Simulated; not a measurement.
A starting guess for As$_{2}$S$_{3}$:

```
CELL_PARAMETERS angstrom
      4.01991     0.00000     0.00000
     -2.00995     3.48134     0.00000
      0.00000     0.00000     6.26362
ATOMIC_POSITIONS crystal
  As 0.33333 0.66667 0.24670
  As 0.66667 0.33333 0.75330
  S  0.00000 0.00000 0.00000
  S  0.33333 0.66667 0.64700
  S  0.66667 0.33333 0.35300
```

Task: What pressure and largest force component does plane-wave PAW PBE find here?

Result: 14.1 GPa and 0.89 eV/Å.

Task: Cell and atoms are relaxed under the start's symmetry. What changes?

Result: The volume grows by 32.7 % and the energy changes by -440 meV/atom; space group P-3m1. Structure at the end of this first relaxation, on a coarse k-mesh:
```
CELL_PARAMETERS angstrom
      3.64064     0.00000     0.00000
     -1.82032     3.15289     0.00000
      0.00000     0.00000    10.13010
ATOMIC_POSITIONS crystal
  As 0.33333 0.66667 0.16741
  As 0.66667 0.33333 0.83259
  S  0.00000 0.00000 0.00000
  S  0.33333 0.66667 0.69819
  S  0.66667 0.33333 0.30181
```

A made-up cell: these elements were put on the sites of a structure type; neither database checked (COD, Materials Project) lists it. COD files the formula under space group No. 2, 14, so this cell is another polymorph or a model. Its standing as an ambient phase is unchecked. The PBE relaxation kept the symmetry of its start; its stability against distortions is not shown here.

Potentials: the later of the program's two PAW sets.
